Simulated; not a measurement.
CmSb, relaxed from a CuPt-type start to space group Fm-3m (read at 0.02 Å)

Computed with an electronic-structure code (plane waves, PAW, 420 eV cutoff): PBE, scalar-relativistic, collinear spin, 10×10×10 k-mesh, Gaussian smearing of 0.05 eV. The datasets are the program's generated set soft_2.

```
Cm Sb
1.0
     2.23097    1.28805    3.65321
    -2.23097    1.28805    3.65321
     0.00000   -2.57610    3.65321
Cm Sb
1 1
Direct
  0.50000 0.50000 0.50000
  0.00000 0.00000 0.00000
```

This is a trial structure: such lanthanide and actinide compounds mostly take the rock-salt structure.

The geometry is fixed. Moments are started on Cm in several ways. q is the propagation vector of an order in a doubled cell, in units of this cell's reciprocal vectors; doubled cells take an equivalent mesh or are counted from a ferromagnetic run in the same cell, unless said otherwise. Energies count from the first row, the state in which the cell was relaxed.

The starts:
- ferromagnetic
- no spin polarisation
- antiparallel, q = (0, 0, 1/2)
- antiparallel, q = (0, 1/2, 1/2)
- antiparallel, q = (1/2, 1/2, 1/2)

Q: Which start ends lowest?

A: Lowest: ferromagnetic.

| start | largest typed moment (μB) | ΔE (meV/atom) | gap on the mesh (eV) | P (GPa) | final spin moments (μB) |
| --- | --- | --- | --- | --- | --- |
| ferromagnetic | 7.47 | 0.0 | metal | 0.0 | Cm 6.79; Sb -0.07 |
| no spin polarisation | 0.00 | 2659.8 | metal | -4.5 | none |
| antiparallel, q = (0, 0, 1/2) | 7.00 | 3.3 | metal | 0.1 | Cm 6.77, -6.77 |
| antiparallel, q = (0, 1/2, 1/2) | 7.00 | 2.4 | metal | 0.0 | Cm 6.75, -6.75 |
| antiparallel, q = (1/2, 1/2, 1/2) | 7.00 | 3.2 | metal | 0.1 | Cm 6.77, -6.77 |

The next distinct energy lies only 2.4 meV/atom above the lowest at one geometry; relaxing each state, or a finer mesh, could change the order.

The program noted a lower state or an instability beside: antiparallel, q = (0, 0, 1/2); antiparallel, q = (1/2, 1/2, 1/2). The lower rows of the table may be what it saw.

The row without spin polarisation prices the pairing of the open shell's electrons, not a magnetic ordering energy.

Only orders that fit these small cells were tried, so the real crystal's order may be another.

Hund's first rule gives Cm³⁺ with 7 f electrons 7 unpaired spins, a spin moment of 7 μB; the run has 6.79 μB on Cm (atomic spheres) and 7.18 f electrons on orthogonalised orbitals. The moment is close to the ion's, so in this run the shell is localised and nearly fully polarised.

Without a U the 5f levels of Cm lie too near the Fermi level, so their share of the states there, and what hangs on it, is overstated. These numbers lack spin–orbit coupling. Site moments are of spin, integrated over atomic spheres.

The state of the open shells isn't shown to be the lowest.

Cost: 7 of the runs behind this (inputs of 2 to 4 atoms) needed 6.8 to 59 s of wall time each (median 26 s), on 2 threads of Arm Neoverse V1. For example: PBE single point (5 runs, 2 to 4 atoms), 6.8 to 59 s each; PBE fixed-volume relaxation (2 atoms), 26 s. Launch command: `dft run input.yaml --threads 2 --pin off --max-ram 3072MiB --backend cpu --events-out ev --progress --plain --runs-dir out`. Each time covers all that its run computed. The hosts were shared, so the times are rough. The program was a development build.
